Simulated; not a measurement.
CeTaN$_{3}$ (cubic perovskite, Pm-3m) under volume change, PBEsol (plane waves, PAW), scaled uniformly.

```csv
V (Å³/atom),E − E(relaxed) (meV/atom),P (GPa)
11.789,88.9,26.42
12.177,37.4,16.24
12.566,8.9,7.51
12.954,0.0,0.01
13.343,7.9,-6.41
13.732,(withheld),(withheld)
14.120,(withheld),(withheld)
```

Q: What belongs in the gaps?

A: 
- 14.120, E − E(relaxed) (meV/atom): 65.1
- 14.120, P (GPa): -16.60
- 13.732, E − E(relaxed) (meV/atom): 30.3
- 13.732, P (GPa): -11.90

Q: What does a third-order Birch–Murnaghan fit give for V₀, B₀ and B′?

A: V₀ = 12.96 Å³/atom, B₀ = 230 GPa, B′ = 4.1.

The start of the workflow was typed in or built on a structure type; neither database checked (COD, Materials Project) lists it. Whether it is the stable phase at ambient conditions was not checked. The cell was relaxed with PBEsol under the symmetry of its start. At this level the phase is dynamically unstable (imaginary phonons). The workflow began spin-polarised and lost its moments. The 4f shell is in the valence. No Hubbard U is applied. Spin–orbit coupling is left out wherever it is not named.

Potentials: the earlier of the program's two PAW sets. The files were generated under PBE; for other functionals the program regenerates the frozen cores, and for LDA and PBEsol the local potential too.
